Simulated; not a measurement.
Values for one crystal, relaxed and computed with an electronic-structure code at the LDA level (PAW); other levels are named.

| Quantity | Value |
|---|---|
| Volume per atom | 9.67 Å³ |
| Electronic character | metallic (no gap) |
| Young's modulus | 481 GPa |
| Highest zone-centre frequency | 554 cm⁻¹ |
| Debye temperature from the elastic constants | 958 K |
| Density of states at the Fermi level | 0.13 states/eV per atom (mean over ±0.08 eV) |
| Poisson's ratio | 0.22 |

Q: Pick the material that matches.
(A) TiC, rock salt
(B) CdTe, rock salt
(C) GeSe, rock salt
(D) ZrN, rock salt

A: A, TiC, rock salt

Space group Fm-3m (rock salt). The LDA relaxation kept the symmetry of its start. No spin polarisation was allowed. As this level gives no gap, shear constants depend on the k-mesh and smearing (Fermi–Dirac, 0.1 eV here). As this level gives no gap, phonon frequencies hold no LO–TO term and depend on the k-mesh and smearing (Fermi–Dirac, 0.1 eV here).

Potentials: the earlier of the program's two PAW sets. The files were generated under PBE; for other functionals the program regenerates the frozen cores, and for LDA and PBEsol the local potential too.
